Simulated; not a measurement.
BrGe:
```
BrGe
1.0
    4.10975     0.00000     0.00000
   -2.05487     3.55915     0.00000
    0.00000     0.00000    37.00000
Ge Br
2 2
Direct
  0.33333   0.66667   0.49056
  0.66667   0.33333   0.50944
  0.33333   0.66667   0.42799
  0.66667   0.33333   0.57201
```
The layer is periodic in x and y and isolated along z.

Relaxed with r²SCAN+D4. Plane-wave PAW r²SCAN+D4 gives a gap of 0.40 eV.

Task: What gap does HSE06 give on the same cell (PAW)?

Result: 0.87 eV, 0.47 eV more. The hybrid was solved on a coarser mesh and at special points; its gap is the smallest among all of these.

```csv
k,v1 r²SCAN+D4,c1 r²SCAN+D4,v1 HSE06,c1 HSE06
Γ,0.00,0.40,0.00,0.87
M,-0.85,1.50,?,?
K,-1.75,3.71,?,?
```

Task: Top valence (v1) and lowest conduction level (c1) in eV from each method's valence maximum (which need not be a listed point): supply the withheld HSE06 values.

Result: 
- M, v1 HSE06: -0.95
- M, c1 HSE06: 1.95
- K, v1 HSE06: -1.92
- K, c1 HSE06: 4.29

Cost on shared cores: the r²SCAN+D4 run (SCF on a 12×12×1 mesh, then bands and DOS) roughly 2.9 core-minutes, the HSE06 run (SCF on 6×6×1, then a few points) roughly 9 core-minutes; the tasks are unlike.

Space group P-3m1 (capped honeycomb (chair)-type). The layer was typed in or built on a layer type; whether it exists free-standing was not checked. The r²SCAN+D4 relaxation kept the symmetry of its start; whether a distortion lowers the energy is not shown. Scalar-relativistic: spin–orbit coupling is off unless named, which matters more the heavier the elements.

Potentials: the later of the program's two PAW sets.
